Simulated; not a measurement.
SiSe2 (SiS2 type, space group Ibam, cell relaxed in PBE)

```yaml
crystal:
  lattice:
    - [-3.30744, 5.63456, 2.96628]
    - [3.30744, -5.63456, 2.96628]
    - [3.30744, 5.63456, -2.96628]
  atoms:
    - { symbol: Se, position: [0.39015, 0.31084, 0.70100] }
    - { symbol: Se, position: [0.89015, 0.18916, 0.07931] }
    - { symbol: Se, position: [0.10985, 0.81084, 0.92069] }
    - { symbol: Se, position: [0.60985, 0.68916, 0.29900] }
    - { symbol: Si, position: [0.25000, 0.25000, 0.00000] }
    - { symbol: Si, position: [0.75000, 0.75000, 0.00000] }
```

In each cell atom 4 (Se, nearest neighbour Si at 2.302 Å; its periodic images, 5.9 Å or more away, move with it) moves by s·(0.577, 0.577, 0.577) (along Cartesian [111]), the rest being held.

Calculation: PBE (plane waves to 420 eV, PAW, scalar-relativistic). k mesh 6×6×6 (Γ-centred), Fermi-Dirac smearing 0.05 eV. Stress and pressure are positive under compression. F∥ is the force on the atom along that direction. F⊥ is the part of the force across the line. SiSe2 was relaxed with its symmetry unable to fall. SiSe2 is known in this structure type, built of chains of edge-sharing tetrahedra; PBE without a dispersion correction sets the chains too far apart, so the cell is larger than the measured one.

```
s (Å)   F∥ (eV/Å)  |F⊥| (eV/Å)  P (GPa)
------  ---------  -----------  -------
-0.460     14.508        0.454     7.09
-0.368      9.524        0.628     4.91
-0.276      5.914            …     3.21
-0.184      3.294        0.470     1.88
-0.092      1.389        0.254     0.83
0.000       0.000        0.000     0.00
0.092      -1.012        0.265    -0.65
0.184      -1.749        0.522    -1.18
0.276      -2.280        0.756    -1.59
0.368      -2.656        0.958        …
0.460      -2.911        1.122    -2.17
```

Question: Complete the blanks.

Answer: 
- -0.276, |F⊥| (eV/Å): 0.611
- 0.368, P (GPa): -1.92

(A displaced cell: forces are minus the slopes of the energy, force constants its curvatures, and phonons follow from these.)
